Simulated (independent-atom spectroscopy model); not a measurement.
Data sheet for CSe₄Br₂ from an independent-atom model

Density 4.034 g/cm³ (from a DFT-relaxed cell); formula mass 488 g/mol; mass fractions C 2.5 %, Se 64.8 %, Br 32.8 %.

**X-ray fluorescence.** Simulated primary fluorescence of a thick homogeneous sample (Sherman equation, xraylib cascade cross sections); no secondary enhancement or detector response. Only a fixed set of main lines is modelled (Kα, Kβ; from Sc Lℓ, Lη, Lα, Lβ1-4,6,15, Lγ1-3; from Gd Mα and Mβ, which are rough), and Siegbahn partners within 80 eV are merged at their weighted mean. Lines under 1 keV or 0.3 % are left out.

Conditions: 22.163 keV photons, incidence 90°, take-off 30° from the surface.

| energy (keV) | assignment | relative intensity | depth (μm) |
| --- | --- | --- | --- |
| 11.208 | Se Kα1,2 | 100.0 | 24 |
| 11.908 | Br Kα1,2 | 63.6 | 27 |
| 12.494 | Se Kβ1,3 | 17.9 | 29 |
| 12.652 | Se Kβ2 | 1.0 | 30 |
| 13.290 | Br Kβ1,3 | 3.8 | 11 |

The depth is the 1/e sampling depth of each line in this geometry.

**X-ray optical constants.** Calculated from Henke scattering factors for independent atoms, n = 1 − δ + iβ; rough below about 100 eV and near edges. The attenuation length counts photoabsorption alone, and no critical angle is given where β exceeds 0.3 δ.

```tsv
hν (eV)	δ	β	attenuation length (μm)	critical angle (°)
266	4.888e-03	4.725e-03	0.0785	–
408	2.979e-03	1.610e-03	0.150	–
837	7.968e-04	1.735e-04	0.679	2.29
1253.6	3.168e-04	4.482e-05	1.76	1.44
2984.3	8.161e-05	1.555e-05	2.13	0.732
4510.8	3.588e-05	3.411e-06	6.41	0.485
5414.7	2.475e-05	1.729e-06	10.5	0.403
12398.4	4.329e-06	7.635e-08	104	0.169
22162.9	1.493e-06	6.657e-08	66.9	0.0990
24700	1.203e-06	4.425e-08	90.3	0.0889
```

The total electron density is 1.06 per Å³.

**Photoelectron survey.** Simulated without chemical shifts from Dirac-Slater cross sections, dipole angular factors and TPP-2M paths; analyser transmission is flat. The TPP-2M gap parameter is set to 0, which shortens the paths if the solid is an insulator. Listed are full shells bound by more than 14 eV, with kinetic energy above 150 eV and area above 1 % of the strongest (a doublet is listed only if both partners pass the cuts on binding and kinetic energy, and then whole if its stronger partner passes 1 %); Auger lines and the 2s levels of N, O and F are left out, and shallow levels are bands in real solids.

Conditions: photon energy 1486.7 eV, 90° between source and analyser.

| binding energy (eV) | assignment | relative intensity |
| --- | --- | --- |
| 27.0 | Br 4s | 3.6 |
| 54.6 | Se 3d5/2 | 43.4 |
| 55.5 | Se 3d3/2 | 29.9 |
| 69.0 | Br 3d5/2 | 26.8 |
| 70.0 | Br 3d3/2 | 18.5 |
| 160.7 | Se 3p3/2 | 100.0 |
| 166.5 | Se 3p1/2 | 51.5 |
| 182.0 | Br 3p3/2 | 54.8 |
| 189.0 | Br 3p1/2 | 28.2 |
| 229.6 | Se 3s | 49.5 |
| 257.0 | Br 3s | 26.2 |
| 284.2 | C 1s | 8.2 |

**Electron-excited X-ray lines.** Simulated for a thin foil from relativistic binary-encounter-Bethe cross sections with tabulated yields, Coster-Kronig feeding and branching; no absorption or detector response. Only a fixed set of main lines is modelled (Kα, Kβ; from Sc Lℓ, Lη, Lα, Lβ1-4,6,15, Lγ1-3; from Gd Mα and Mβ, which are rough), and Siegbahn partners within 80 eV are merged at their weighted mean. Lines under 0.5 % are left out.

Conditions: 200 keV beam, spectrum up to 20 keV.

| energy (keV) | assignment | relative intensity |
| --- | --- | --- |
| 0.277 | C Kα1,2 | 9.6 |
| 1.204 | Se Lℓ | 4.5 |
| 1.245 | Se Lη | 1.7 |
| 1.293 | Br Lℓ | 2.2 |
| 1.339 | Br Lη | 0.83 |
| 1.379 | Se Lα1,2 | 100.0 |
| 1.419 | Se Lβ1 | 42.8 |
| 1.481 | Br Lα1,2 | 51.1 |
| 1.490 | Se Lβ3,4 | 5.9 |
| 1.526 | Br Lβ1 | 22.0 |
| 1.598 | Br Lβ3,4 | 3.0 |
| 11.208 | Se Kα1,2 | 75.6 |
| 11.908 | Br Kα1,2 | 35.9 |
| 12.494 | Se Kβ1,3 | 11.3 |
| 12.652 | Se Kβ2 | 0.62 |
| 13.290 | Br Kβ1,3 | 5.5 |
